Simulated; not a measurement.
LiF:
Space group P6₃/mmc (No. 194); a = b = 3.2958 Å, c = 4.0141 Å, α = β = 90.00°, γ = 120.00°

```csv
atom,site,symmetry,x,y,z
Li,2d,-6m2,0.6667,0.3333,0.2500
F,2c,-6m2,0.3333,0.6667,0.2500
```

Relaxed with PBEsol.

Question: Give the optical modes at the zone centre with their infrared activity from DFPT, PBEsol in a plane-wave PAW code.

Answer: Transverse frequencies, without the LO–TO term; a row sums one degenerate level.

```csv
ω (cm⁻¹),degeneracy,IR ((D/Å)²/amu),activity,symmetry
239,2,0.00,IR-inactive,E2g
260,1,10.16,IR,A2u
344,1,0.00,IR-inactive,B1g
425,2,17.19,IR,E1u
428,1,0.00,IR-inactive,B1g
431,2,0.00,IR-inactive,E2g
```

Question: How high does the top mode go among those that the LO–TO term moves?

Answer: 657 cm⁻¹ for q along x, 657 cm⁻¹ for q along y, 602 cm⁻¹ for q along z.

Space group P6_3/mmc. The start of the workflow was typed in or built on a structure type; neither database checked (COD, Materials Project) lists it. It is not the phase usual at ambient conditions (space group No. 225). The cell was relaxed with PBEsol under the symmetry of its start; whether a distortion lowers the energy is not shown.

Potentials: the earlier of the program's two PAW sets. The files were generated under PBE; for other functionals the program regenerates the frozen cores, and for LDA and PBEsol the local potential too.
